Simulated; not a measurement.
Input file for the program:

Input:
```yaml
crystal:
  lattice:
    - [4.6103353951, 0.0, 0.0]
    - [-2.3051676975, 3.9926675721, 0.0]
    - [0.0, 0.0, 10.2458285224]
  atoms:
    - { symbol: K, position: [0.0, 0.0, 0.5] }
    - { symbol: K, position: [0.0, 0.0, 0.0] }
    - { symbol: Hg, position: [0.6666666667, 0.3333333333, 0.25] }
    - { symbol: Hg, position: [0.3333333333, 0.6666666667, 0.75] }
    - { symbol: As, position: [0.6666666667, 0.3333333333, 0.75] }
    - { symbol: As, position: [0.3333333333, 0.6666666667, 0.25] }
kpoints:
  mp_grid: { grid: [10, 10, 4] }
basis: { xc_grid: 2 }
hamiltonian:
  xc: pbe
  pseudopotentials: { kind: paw }
scf:
  occupations: { method: gaussian, width: 0.05 }
checkpoint: { read: metal.run }
output: { bader: true, populations: true }
```

Output (shortened):

```
Pseudopotentials: kind: paw
Pseudopotential: K, paw, valence charge 9
Pseudopotential: Hg, paw, valence charge 20
Pseudopotential: As, paw, valence charge 15
Functional definition: PBE
Crystal: 6 atoms, lattice volume = 188.600 Å³
Basis set: ecut = 420 eV, 3725 PW (Γ), exchange–correlation on 64×64×144 points (8 copies of the dense FFT grid, shifted against one another)
Bands: 53, of which v1, the nominal top of the filled ones, is band 44 counted from 1 (43 counted from 0)
Symmetry: 24 space group operations
Space group: P63/mmc (ITA 194), of the structure as read, at distance tolerance 5.7e-5 Å
k-points: 42 of 400
Initial density: read from a saved state, or passed on in memory by an earlier SCF of this step, an earlier step, the calling program or the single point that …
Stability of the state it starts from, as read at its close in the unpolarized treatment …
Initial wavefunctions: pseudopotential atomic-orbital guess
Eigensolver: davidson
Functional: x = pbe(κ = 0.804, μ = 0.2195149727645171), c = pbe(β = 0.06672455060314922)
iter 1 solved again at ethr=3.25e-7 eV; its pass at ethr=3.10e-3 eV (dr2=2.86e-4 eV) is discarded
SCF iter   1: F=—  HF=-40416.948186 eV  |F-HF|=—  |Δ(HF+E_count)|=         —  Δρ=4.18e-7  dr2=2.96e-10  ethr=3.25e-7  ⟨swp⟩=3.0  Hψ=13857  notcnv=0
all-band conjugate gradients solve this SCF's bands
preconditioner: auto → LDOS
SCF iter   2: F=—  HF=-40416.948401 eV  |F-HF|=—  |Δ(HF+E_count)|=   2.15e-4  Δρ=5.87e-7  dr2=6.32e-10  ethr=1.00e-12  ⟨swp⟩=8.5  Hψ=8931  notcnv=0
SCF iter   3: F=-40416.948401 eV  HF=-40416.948401 eV  |F-HF|=1.46e-11  |Δ(HF+E_count)|=  2.11e-10  Δρ=1.57e-7  dr2=2.34e-11  ethr=1.00e-12  ⟨swp⟩=1.0  Hψ=6421  notcnv=0
SCF 1 converged in 3 iterations: F = -40416.948401 eV  dr2 = 2.34e-11
SCF converged after 3 iterations
Free energy (F): -40416.948401 eV
Harris-Foulkes:  -40416.948401 eV  (|F-HF|=1.46e-11)
Internal energy: -40416.947903 eV  (E = F + TS)
E sigma→0 (E₀):  -40416.948152 eV
Entropy (-TS):   -0.000498 eV (-0.083 meV/atom)
Fermi energy:    7.241452 eV
--- Per-component energies (eV) ---
  E_band       = -1791.975787
  E_kinetic    = 1920.068425
  E_local      = -12860.011150  (includes V_loc(G=0)·N_el)
  E_nonlocal   = -1173.318477
  E_hartree    = 5904.548347
  E_xc         = -869.654730
  E_vxc        = -1012.872151  (∫ρ·V_xc dr)
  E_paw        = -25121.698609  (= ΣΔE_a)
  E_vpaw       = -474.941029  (= ΣTr[D̂ρ^β])
  E_aug_tail   = 0.001898  (compensation charges beyond the density's cutoff)
  E_ewald      = -8216.883607
  E_smearing   = -0.000498  (= −TS)
  E_closure    =  0.000000  (closes the sum)
  Σ components = -40416.948401   (vs F -40416.948401, Δ=0.00e0)
  [band-id]    e_kinetic+e_local+e_nonlocal+2·e_hartree+e_vxc+e_vpaw+e_augmentation_tail = -1791.975790   (vs E_band -1791.975787, Δ=-3.04e-6)
--- Band table (eV; the first three rows and the last of 42) ---
  k-point 0: bands = ["-107.9010", "-107.9010", "-56.3479", "-56.3479", "-56.3361", "-56.3361", "-56.3361", "-56.3361", "-27.8834", "-27.8834", "-27.8834", "-27.8834", "-27.7780", "-27.7780", "-27.7780", "-27.7780", "-27.7473", "-27.7473", "-23.4428", "-23.4422", "-7.0011", "-6.9385", "-6.9220", "-6.9220", "-6.9200", "-6.9200", "-3.7867", "-3.6455", "-0.2654", "-0.2654", "-0.2552", "-0.2552", "0.2633", "0.2633", "0.2797", "0.2797", "0.3992", "0.4963", "4.5532", "5.8413", "5.8849", "6.0364", "7.1685", "7.1685", "7.3177", "7.3177", "9.6450", "11.1362", "11.1716", "11.1716", "11.9469", "11.9469", "12.0915"]
  k-point 1: bands = ["-107.9010", "-107.9010", "-56.3479", "-56.3479", "-56.3361", "-56.3361", "-56.3361", "-56.3361", "-27.8834", "-27.8834", "-27.8834", "-27.8834", "-27.7780", "-27.7780", "-27.7780", "-27.7780", "-27.7473", "-27.7473", "-23.4427", "-23.4423", "-6.9922", "-6.9479", "-6.9217", "-6.9217", "-6.9203", "-6.9203", "-3.7659", "-3.6661", "-0.2639", "-0.2639", "-0.2567", "-0.2567", "0.2657", "0.2657", "0.2773", "0.2773", "0.4116", "0.4801", "4.6888", "5.4969", "6.0377", "6.0483", "7.1893", "7.1893", "7.2947", "7.2947", "9.8486", "10.8831", "11.2515", "11.2515", "11.7759", "11.7759", "12.2498"]
  k-point 2: bands = ["-107.9010", "-107.9010", "-56.3479", "-56.3479", "-56.3361", "-56.3361", "-56.3361", "-56.3361", "-27.8834", "-27.8834", "-27.8834", "-27.8834", "-27.7780", "-27.7780", "-27.7780", "-27.7780", "-27.7473", "-27.7473", "-23.4425", "-23.4425", "-6.9703", "-6.9703", "-6.9210", "-6.9210", "-6.9210", "-6.9210", "-3.7159", "-3.7159", "-0.2603", "-0.2603", "-0.2603", "-0.2603", "0.2715", "0.2715", "0.2715", "0.2715", "0.4440", "0.4440", "5.0473", "5.0473", "6.0673", "6.0673", "7.2409", "7.2409", "7.2409", "7.2409", "10.3433", "10.3433", "11.4757", "11.4757", "11.4757", "11.4757", "12.6522"]
  k-point 41: bands = ["-107.9010", "-107.9010", "-56.3479", "-56.3479", "-56.3362", "-56.3362", "-56.3361", "-56.3361", "-27.8839", "-27.8839", "-27.8838", "-27.8838", "-27.7780", "-27.7780", "-27.7780", "-27.7780", "-27.7469", "-27.7469", "-23.4386", "-23.4386", "-6.9817", "-6.9817", "-6.9661", "-6.9661", "-6.9363", "-6.9363", "-3.1397", "-3.1397", "0.0089", "0.0089", "0.0831", "0.0831", "0.1594", "0.1594", "0.2366", "0.2366", "0.8216", "0.8216", "2.0174", "2.0174", "4.4888", "4.4888", "6.5891", "6.5891", "8.8650", "8.8650", "10.6482", "10.6482", "12.0757", "12.0757", "12.4970", "12.4970", "13.0519"]
  band table: 53 of 53 bands, residual norms ≤ 1.0e-3 eV
--- Löwdin populations: 6 sites ---
  site symbol       q [e]
     0      K      8.4052
     1      K      8.4052
     2     Hg     19.0965
     3     Hg     19.0965
     4     As     16.2204
     5     As     16.2204
  spilling = 0.006316 (of n_electrons = 88.000000)
--- Bader charges: 6 sites ---
  site symbol  charge [e]  shift [e]
     0      K      0.7821     0.0000
     1      K      0.7821     0.0000
     2     Hg     -0.1564     0.0004
     3     Hg     -0.1564     0.0004
     4     As     -0.6258     0.0004
     5     As     -0.6258     0.0004
  shift: an alarm, by how much a part of what the PAW files miss would move the charge. Where it is large, compare
  with a run on PAW files of another source; a small one proves nothing
  estimated error of the sums over rays = 8.1e-4 e
```

Cost: very roughly 50 core-seconds on shared cores.

Space group P6_3/mmc. The workflow started from a Materials Project entry (that database holds measured and hypothetical structures alike); the Crystallography Open Database files this formula in space group No. 194, but the cells were not matched. Its standing as an ambient phase is unchecked. The PBE relaxation kept the symmetry of its start; of distortions, only those at the zone centre were tested. A small band overlap can be real or an error of a semilocal functional. Spin–orbit coupling is left out wherever it is not named.

Potentials: the later of the program's two PAW sets.

The program is a plane-wave DFT code.
